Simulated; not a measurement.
Values for one crystal, relaxed and computed with DFT-PBEsol with PAW potentials; other levels are named.

```yaml
volume_per_atom: 21.27 Å³
band_gap: 0.33 eV (indirect)
smallest_direct_gap_on_the_standard_path: 0.88 eV
Electronic dielectric constant ε∞ (DFPT): 15.3 (xx = yy), 15.5 (zz)
Pressure derivative B′: 4.5
Hole effective mass with spin–orbit coupling: 0.11, 0.11, 0.58 mₑ (principal values)
Electron effective mass with spin–orbit coupling: 0.11, 0.19, 0.90 mₑ (principal values)
```

**Question.** Which of these materials gives this?
A) SiC, wurtzite
B) Si2N2O, Cmc2_1 (Si on 8b, N on 8b, O on 4a)
C) Si3N4, I-43d (N on 16c, Si on 12b)
D) SiGe, R-3m (Si on 6c, Ge on 6c)

**Answer.** D, SiGe, R-3m (Si on 6c, Ge on 6c)

The start of the workflow was typed in or built on a structure type; neither database checked (COD, Materials Project) lists it. Whether it is the stable phase at ambient conditions was not checked. Symmetry was held in the PBEsol relaxation; of distortions, only those at the zone centre were tested. Scalar-relativistic: spin–orbit coupling is off unless named, which matters more the heavier the elements.

Potentials: the earlier of the program's two PAW sets. The files were generated under PBE; for other functionals the program regenerates the frozen cores, and for LDA and PBEsol the local potential too.
